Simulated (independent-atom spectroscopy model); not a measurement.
Calculated for a thin film: kinematic factor at the mean atomic weight, Rutherford cross section in the laboratory frame with L'Ecuyer screening, area = atoms × cross section. Energy loss, isotope splitting and nuclear resonances are left out, resolution is ideal, and atoms about as light as the ion give no peak. Conditions: 2.3 MeV ⁴He ions, scattering angle 120°.

Question: Every element of the compound shows at least one peak. Which elements are present, and in what ratio?

| energy (keV) | relative intensity |
| --- | --- |
| 309 | 7.3 |
| 1209 | 100.0 |

In this model the signal per atom, relative to the largest, is 0.0725 for the peak at 309, 1.00 for the peak at 1209.

Answer: LiF. Assignments: 309 Li, 1209 F. Intensity over signal per atom gives Li 7.3/0.0725 ≈ 100, F 100.0/1.00 ≈ 100, in the ratio 1 : 1.
